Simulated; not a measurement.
A surface is cut from this relaxed crystal of Ba₂Cd:

```cif
data_structure
_symmetry_space_group_name_H-M 'I4/mmm'
_symmetry_Int_Tables_number 139
_cell_length_a 4.2035
_cell_length_b 4.2035
_cell_length_c 14.8238
_cell_angle_alpha 90.000
_cell_angle_beta 90.000
_cell_angle_gamma 90.000
_cell_volume 261.92
loop_
_atom_site_label
_atom_site_type_symbol
_atom_site_symmetry_multiplicity
_atom_site_Wyckoff_symbol
_atom_site_fract_x
_atom_site_fract_y
_atom_site_fract_z
_atom_site_occupancy
Ba1 Ba 4 e 0.00000 0.00000 0.36842 1
Cd1 Cd 2 a 0.00000 0.00000 0.00000 1
```

Miller indices refer to the conventional cell of I4/mmm (No. 139), a = 4.203 Å, b = 4.203 Å, c = 14.824 Å, α = 90.00°, β = 90.00°, γ = 90.00°.

The (101) slab of 9 planes, 11.1 Å thick with 15 Å of vacuum as cut; outer planes Ba (top) and Ba (bottom).

The calculation used DFT PBEsol, scalar-relativistic, plane waves, PAW. Settings: cutoff 420 eV, Γ-centred mesh 9×5×1 on the computed 9-atom cell, Gaussian smearing of 0.10 eV; no spin polarisation. The cell repeats along c with a dipole correction in the vacuum.

The slab's middle planes relax by over 3 % too, so it holds no bulk-like region.

Results for the relaxed slab:

For the relaxed slab, the surface energy (mean of both faces) is 0.58 J/m². The work function is 2.28 eV.

Relaxation lowers the energy by 0.016 J/m² a face; the largest move is 0.265 Å.

```csv
plane (bottom to top),atoms,"spacing to next, bulk (Å)",relaxed (Å),change (%)
1,Ba,1.490,1.668,+12.0
2,Cd,1.490,1.170,-21.5
3,Ba,1.064,1.216,+14.3
4,Ba,1.490,1.413,-5.2
5,Cd,1.490,1.413,-5.2
6,Ba,1.064,1.216,+14.3
7,Ba,1.490,1.170,-21.5
8,Cd,1.490,1.668,+12.0
9,Ba,,,
```

Spin-orbit coupling is left out, which matters for the bands of heavy elements.

Wall times, where recorded: PBEsol single point (2 runs, 3 to 9 atoms), 10 s to 2.1 min each on one thread of Intel Xeon Platinum 8488C (Sapphire Rapids); PBEsol cell relaxation (3 atoms), 4.2 min on one thread of Arm Neoverse V1; PBEsol relaxation (9 atoms), 12 min on one thread of Intel Xeon Platinum 8488C (Sapphire Rapids). The times give a sense of scale, and aren't a controlled comparison. The hosts were shared, and the program was a development build.
